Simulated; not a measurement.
With PBEsol (plane waves, PAW), KIO3 in the trigonal phase (R3m; K on 3a, I on 3a, O on 9b) relaxes to a = 6.169 Å, c = 7.828 Å. Its formation energy from the elements is -0.95 eV/atom, with no fitted shifts.

It is gapped at this level: 2.16 eV (direct). The valence maximum lies at T and the conduction minimum at T. The screened hybrid HSE06 puts the gap at 3.20 eV. Gap from PBEsol with spin–orbit coupling: 1.92 eV. The hole mass is 0.49, 0.69, 0.69 mₑ (principal values).

An equation-of-state fit gives a bulk modulus of 26.3 GPa. The relaxed-ion elastic constants in GPa are C11 = 57.1, C12 = 20.4, C13 = 17.6, C14 = 3.0, C33 = 32.0, C44 = 19.1. The elastic constants imply a Debye temperature near 257 K. Perturbation theory gives ε∞ = 4.31 (xx = yy), 3.66 (zz). Born charges are K +1.24, I +4.17, O -1.80 e. Bader charges are K +0.87, I +2.54, O -1.14 e.

The workflow started from a Materials Project entry (that database holds measured and hypothetical structures alike); the Crystallography Open Database files this formula in space group No. 160, but the cells were not matched. Its standing as an ambient phase is unchecked. Symmetry was held in the PBEsol relaxation; its stability against distortions is not shown here. The references are the lowest solids computed at this level, not always the standard phases (solids in place of the gases). Scalar-relativistic: spin–orbit coupling is off unless named, which matters more the heavier the elements.

Potentials: the later of the program's two PAW sets.
